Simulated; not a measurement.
## Data sheet: MoRu (DFT)

MoRu:
```
MoRu
1.0
    0.00000     2.53586     2.53586
    2.53586     0.00000     2.53586
    2.53586     2.53586     0.00000
Ru Mo
1 1
Direct
  0.00000   0.00000   0.00000
  0.50000   0.50000   0.50000
```

Space group Fm-3m (No. 225), rock salt; conventional cell a = b = c = 5.0717 Å, α = β = γ = 90.00°.

Method: plane-wave PAW r²SCAN. Structure relaxed to zero pressure with the same functional. Other levels are named where they apply.

Cell and energy:

| Property | Value |
|---|---|
| Volume per atom | 16.31 Å³ |
| Density | 10.03 g/cm³ |
| Formation energy from the elements (no fitted shifts) | 0.90 eV/atom |

Electronic structure:

| Property | Result |
|---|---|
| Electronic character | metallic (no gap) |
| Density of states at the Fermi level | 0.85 states/eV per atom (mean over ±0.08 eV) |
| Gap with spin–orbit coupling | none (metallic) |

Mechanics:

| Item | Value |
|---|---|
| Bulk modulus (Birch–Murnaghan fit) | 2300 kbar |
| Pressure derivative B′ | 4.4 |
| Elastic constants (relaxed ions, GPa) | C11 = 285, C12 = 201, C44 = -22.7 |
| Mechanical stability | unstable (C has a negative eigenvalue) |

Charges:

| Quantity | Result |
|---|---|
| Bader charges | Ru -0.73, Mo +0.73 e |

The start of the workflow was typed in or built on a structure type; neither database checked (COD, Materials Project) lists it. It is a hypothetical cell, not a known phase of Mo–Ru. Symmetry was held in the r²SCAN relaxation. No spin polarisation was allowed. Its formation energy is positive at this level, so it is unstable against separation into the elements, and the negative C44 means that it is not even metastable: it would shear away from the cubic cell. As this level gives no gap, shear constants depend on the k-mesh and smearing (Fermi–Dirac, 0.1 eV here). The references are the lowest solids computed at this level, not always the standard phases. Scalar-relativistic: spin–orbit coupling is off unless named, which matters more the heavier the elements.

Potentials: the earlier of the program's two PAW sets. The files were generated under PBE; for other functionals the program regenerates the frozen cores, and for LDA and PBEsol the local potential too.
